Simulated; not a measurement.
## Al₂Cu and its competing phases

Level of theory: DFT PBE, scalar-relativistic, plane waves, PAW. Settings: cutoff 420 eV, Γ-centred meshes spaced at most about 0.3 Å⁻¹, and about 0.25 Å⁻¹ or finer for metals (2π included), Gaussian smearing. No spin polarisation.

Formation energies are uncorrected and refer to the elements' standard structures at the same level.

All energies are static (0 K, no zero-point motion).

The competitors are the elements and 6 reference phases of this chemical system (from databases or known types: Al2Cu, Al3Cu, Al3Cu2, Al4Cu9, AlCu, AlCu3), relaxed at the same level; other known phases may be missing.

The candidate was reached from: random cell.

```
Al Cu
1.0
     5.47715    0.00000    0.00000
     0.00000    5.47715    0.00000
     0.00000    0.00000    4.79673
Al Cu
4 2
Direct
  0.16397 0.69346 0.50000
  0.83603 0.30654 0.50000
  0.30654 0.16397 0.50000
  0.69346 0.83603 0.50000
  0.50000 0.50000 0.76394
  0.50000 0.50000 0.23606
```

Q: Where does it stand against these competitors?

A: Not the lowest form: another structure of the same formula lies lower. Its formation energy is 0.552 eV/atom. The lowest competing phase at this composition is this:

| phase | space group | source | share of atoms | ΔE_f (eV/atom) |
| --- | --- | --- | --- | --- |
| Al2Cu | Fm-3m (No. 225) | Materials Project | 1.0000 | -0.185 |

The candidate lies 0.74 eV/atom above this phase. The candidate matches no cell in the subsets of the Crystallography Open Database and the Materials Project at hand. The margin is far too high for a likely synthesis. The Crystallography Open Database lists this formula in another space group (No. 140).
